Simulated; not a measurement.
### Question
Te2Rh in space group P-3m1 (No. 164; Te on 2d, Rh on 1a) is relaxed with plane-wave PAW r²SCAN. What lattice parameters of the conventional cell result?

### Answer
a = 3.936 Å, c = 5.547 Å.

### Question
Give the free coordinates with the occupied sites.

### Answer
In one choice of origin and axes:

```
atom  site  symmetry       x       y       z
----  ----  --------  ------  ------  ------
Te      2d       3m.  0.3333  0.6667  0.2471
Rh      1a      -3m.  0.0000  0.0000  0.0000
```

### Question
Is it a metal or does it have a gap at this level?

### Answer
No gap at this level.

The first step of the workflow began from a Materials Project structure, measured or hypothetical; the Crystallography Open Database files this formula in space group No. 164, but the cells were not matched. Whether it is the stable phase at ambient conditions was not checked. Symmetry was held in the r²SCAN relaxation; its stability against distortions is not shown here. No spin polarisation was allowed. A crystal of weakly bound layers computed without a dispersion correction: the cell and the soft elastic constants depend strongly on that. With an odd number of electrons in the cell and no spin polarisation, the count alone makes it a metal. Scalar-relativistic: spin–orbit coupling is off unless named, which matters more the heavier the elements.

Potentials: the later of the program's two PAW sets.
